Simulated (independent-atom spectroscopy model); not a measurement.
## SmMoO₄F: ion backscattering

Material: SmMoO₄F, density 5.103 g/cm³ (from a DFT-relaxed cell). Simulated ion backscattering from a thin film (Rutherford cross sections with L'Ecuyer screening, mean atomic weights, no energy loss or resonances); ideal resolution, and atoms about as light as the ion give no peak.

Input settings:

```yaml
task: "rbs"
elements: ["Sm", "Mo", "O", "F"]
counts: [1, 1, 4, 1]
density: 5.103   # g/cm^3
ion: "He"
ion_energy: 2.0   # MeV
scattering_angle: 165   # deg
```

Conditions: 2 MeV ⁴He ions, scattering angle 165°.

```
energy (keV)  assignment  relative intensity  kinematic factor  cross section (b/sr)
         732           O                 6.0            0.3659                0.0757
         862           F                 2.0            0.4312                0.0994
        1697          Mo                46.0            0.8486                  2.34
        1801          Sm               100.0            0.9006                  5.09
```
